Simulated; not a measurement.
Given:

BeF₂:
```xyz
9
Lattice="4.6792 0.0000 0.0000 -2.3396 4.0523 0.0000 0.0000 0.0000 5.1366" Properties=species:S:1:pos:R:3 pbc="T T T"
Be     2.1666     0.0000     1.7122
Be    -1.0833     1.8763     3.4244
Be     1.2563     2.1760     0.0000
F      1.2781     1.1301     1.1449
F      3.0614     0.5418     2.8571
F      2.6792     2.3803     4.5693
F      0.3397     1.6720     3.9917
F     -1.0614     2.9221     2.2795
F      0.7218     3.5104     0.5673
```

This is the r²SCAN-relaxed structure.

### Question
All from the unnamed program at the r²SCAN level (PAW), unless another level is named. Predict the smallest direct gap on the standard path.

### Answer
9.56 eV.

### Question
And the weight of the conduction-edge state by species (Voronoi cells)?

### Answer
F 83 %, Be 17 %.

### Question
Predict the conduction-band minimum.

### Answer
at Γ.

Space group P3_121. The workflow started from an entry of the Crystallography Open Database (COD), which files this formula under 4 space groups. Its standing as an ambient phase is unchecked. Symmetry was held in the r²SCAN relaxation; whether a distortion lowers the energy is not shown.

Potentials: the later of the program's two PAW sets.
